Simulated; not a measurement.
CuI:
```
CELL_PARAMETERS angstrom
      3.70095     0.00000     0.00000
      0.00000     3.70095     0.00000
      0.00000     0.00000     3.70095
ATOMIC_POSITIONS crystal
  Cu 0.00000 0.00000 0.00000
  I  0.50000 0.50000 0.50000
```

Relaxed with HSE06. Special points in fractions of this cell's reciprocal vectors: Γ (0.000, 0.000, 0.000); X (0.000, 0.500, 0.000); M (0.500, 0.500, 0.000); R (0.500, 0.500, 0.500).

**Question.** List the band energies nearest the valence-band maximum at these points for plane-wave PAW HSE06.

**Answer.** In eV from the valence-band maximum; about four levels below and three above (degenerate sets whole), none deeper than 8.9 eV; points with the same levels are listed once.

```tsv
k	below	above
Γ	-2.44 -2.44 -2.44 -1.37 -1.37 -1.37	0.83 6.59 6.59
X	-2.43 -2.20 0.00 0.00	4.58 5.35 7.62
M	-2.56 -2.56 -2.46 -2.25 -0.04	0.66 8.59 8.59
R	-2.24 -2.24 -1.29 -1.29 -1.29	2.94 2.94 2.94
```

Space group Pm-3m (CsCl type). The cell is a constructed one: a structure type filled with these elements; neither database checked (COD, Materials Project) lists it. It is not the phase usual at ambient conditions (space group No. 216). Symmetry was held in the HSE06 relaxation; its stability against distortions is not shown here. The run is not spin-polarised. The hybrid was solved on a coarse mesh, the path and, where they were found, the r²SCAN edge points; its band edges are the extreme levels among these. Spin–orbit coupling is left out wherever it is not named.

Potentials: the later of the program's two PAW sets.
